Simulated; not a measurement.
Values for one crystal, relaxed and computed with an electronic-structure code at the HSE06 level (PAW); other levels are named.

- Volume per atom = 13.10 Å³
- Band gap = 6.65 eV (smallest direct gap 6.65 eV)
- Valence-band maximum = off the standard path, at k = (-0.036, 0.292, -0.370) in fractions of the reciprocal vectors
- Bulk modulus (Birch–Murnaghan fit) = 135 GPa
- Gap with spin–orbit coupling = 6.65 eV (at the special points and the edges found without it)
- Conduction-band minimum = off the standard path, at k = (-0.021, 0.318, -0.354) in fractions of the reciprocal vectors
- Pressure derivative B′ = 5.8

Question: Pick the material that matches.
A. CaF2, Pmc2_1 (Ca on 2a, F on 2b, F on 2a)
B. MgO, P6_3/mmc (Mg on 2c, O on 2d)
C. BaTiO3, Amm2 (Ba on 2a, Ti on 2b, O on 4e, O on 2a)
D. YOF, R-3m (Y on 6c, O on 6c, F on 6c)

Answer: D, YOF, R-3m (Y on 6c, O on 6c, F on 6c)

The workflow started from a Materials Project entry (that database holds measured and hypothetical structures alike); the Crystallography Open Database files this formula in space group No. 166, but the cells were not matched. Its standing as an ambient phase is unchecked. The HSE06 relaxation kept the symmetry of its start; whether a distortion lowers the energy is not shown. The run is not spin-polarised. The hybrid was solved on a coarse mesh, the path and, where they were found, the r²SCAN edge points; its band edges are the extreme levels among these. Scalar-relativistic: spin–orbit coupling is off unless named, which matters more the heavier the elements.

Potentials: the earlier of the program's two PAW sets. The files were generated under PBE; for other functionals the program regenerates the frozen cores, and for LDA and PBEsol the local potential too.
